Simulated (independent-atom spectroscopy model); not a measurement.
Simulated ion backscattering from a thin film (Rutherford cross sections with L'Ecuyer screening, mean atomic weights, no energy loss or resonances); ideal resolution, and atoms about as light as the ion give no peak. Conditions: 1 MeV ⁴He ions, scattering angle 170°.

Question: Which composition gives this spectrum?

```tsv
energy (keV)	relative intensity
362	4.2
891	57.8
917	100.0
```

In this model the signal per atom, relative to the largest, is 0.0106 for the peak at 362, 0.578 for the peak at 891, 1.00 for the peak at 917.

A. Ba₃WO₆
B. BaW₆O₁₈
C. BaWO₄
D. Ba₃W₂O₉

Answer: C. Assignments: 362 O, 891 Ba, 917 W. Intensity over signal per atom gives O 4.2/0.0106 ≈ 400, Ba 57.8/0.578 ≈ 100, W 100.0/1.00 ≈ 100, in the ratio 4 : 1 : 1.
